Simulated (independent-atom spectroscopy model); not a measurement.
ErTc₂: ion backscattering

Material: ErTc₂, density 11.251 g/cm³ (from a DFT-relaxed cell). Simulated ion backscattering from a thin film (Rutherford cross sections with L'Ecuyer screening, mean atomic weights, no energy loss or resonances); ideal resolution, and atoms about as light as the ion give no peak.

Conditions: 2 MeV ⁴He ions, scattering angle 160°.

| energy (keV) | assignment | relative intensity | kinematic factor | cross section (b/sr) |
| --- | --- | --- | --- | --- |
| 1707 | Tc | 80.3 | 0.8533 | 2.52 |
| 1823 | Er | 100.0 | 0.9113 | 6.28 |

Q: How do the shares of the listed intensity compare with the atomic fractions?

A: Er: 55.5 % of the intensity, 33.3 % of the atoms; Tc: 44.5 % of the intensity, 66.7 % of the atoms. The Rutherford cross section grows roughly as Z².
